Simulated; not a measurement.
Zr₂MnN₂: a bulk modulus from differences

The structure comes from a generated guess, relaxed at this level; another structure or a mixture of phases may lie lower.

All numbers below come from an electronic-structure code, DFT PBE, scalar-relativistic, plane waves, PAW. Plane waves to 420 eV, a 10×10×10 mesh through Γ for the 5-atom cell and 0.10 eV Gaussian smearing; collinear spin.

Space group I4/mmm (No. 139). a = 4.460 Å, b = 4.460 Å, c = 8.076 Å, α = 90.00°, β = 90.00°, γ = 90.00°
```
atom  site  symmetry       x       y       z
  Zr    4d      -4m2  0.0000  0.5000  0.2500
  Mn    2a     4/mmm  0.0000  0.0000  0.0000
   N    4e       4mm  0.0000  0.0000  0.2318
```

The cell was set to several volumes, with shape and atoms relaxed at each where symmetry leaves them free. Pressure is positive in compression, and energies count from the lowest row. No row has a gap on its mesh.

| row | V (Å³/atom) | P (GPa) | ΔE (meV/atom) | largest moment (μB) |
| --- | --- | --- | --- | --- |
| 1 | 14.135 | 9.48 | 49.8 | 2.05 |
| 2 | 14.617 | ? | ? | ? |
| 3 | 15.099 | 4.01 | 10.6 | 2.31 |
| 4 | 15.581 | 1.73 | 2.2 | 2.40 |
| 5 | 16.063 | 0.01 | 0.0 | 2.48 |
| 6 | 16.544 | -1.18 | 2.0 | 2.56 |
| 7 | 17.026 | -1.84 | 6.7 | 2.65 |
| 8 | 17.669 | -3.90 | 17.9 | 2.76 |

Question: Find B = −V·ΔP/ΔV from rows 4 and 6 and from rows 1 and 3, and from the two its slope B′ and its value B0 at zero pressure.

Answer: Rows 4 and 6 give −(15.581 + 16.544)/2 × (-1.18 − (1.73))/(16.544 − 15.581) = 48.5 GPa at a mean pressure of 0.28 GPa. Rows 1 and 3 give −(14.135 + 15.099)/2 × (4.01 − (9.48))/(15.099 − 14.135) = 82.9 GPa at a mean pressure of 6.75 GPa. So B′ = (82.9 − 48.5)/(6.75 − (0.28)) = 5.32 and B0 = 48.5 − 5.32 × (0.28) = 47.0 GPa. A third-order Birch–Murnaghan fit to all the energies gives B0 = 47.9 GPa and B′ = 7.0.

Question: Estimate the pressure and energy of row 2.

Answer: From row 5, V0 = 16.063 × (1 + (0.01)/47.0) = 16.066 Å³/atom. Murnaghan's form P = (B0/B′)·[(V0/V)^B′ − 1] gives (47.0/5.32) × [(16.066/14.617)^5.32 − 1] = 5.77 GPa; the computed pressure is 6.46 GPa, so the estimate is off by -0.69 GPa. The work of compression from row 3, with the mean of the two pressures, gives ΔE = 10.6 + (5.77 + 4.01)/2 × (15.099 − 14.617)/160.2 × 1000 = 25.3 meV/atom (1 eV/Å³ = 160.2 GPa); the computed value is 26.3 meV/atom. Its largest moment is 2.18 μB.

The magnetic state reached may not be the lowest. All volumes keep the k mesh of the relaxed cell. The moments change along the series, which bends the curve. A structure relaxed within its symmetry needn't be a true minimum.

Run times: 9 of the runs behind this (inputs of 5 atoms; 1 unconverged or failed) lasted 96 s to 4.2 min of wall time each (median 2.9 min), on one thread of Intel Xeon Platinum 8375C (Ice Lake). Of these: PBE fixed-volume relaxation (7 runs), 2.6 to 4.2 min each; PBE cell relaxation, 3.5 min. Launch command: `dft run input.yaml --threads 1 --pin off --max-ram 2560MiB --backend cpu --events-out ev --progress --plain --runs-dir out`. This isn't a like-for-like benchmark. The hosts were shared, so the times are rough. The program was a development build.
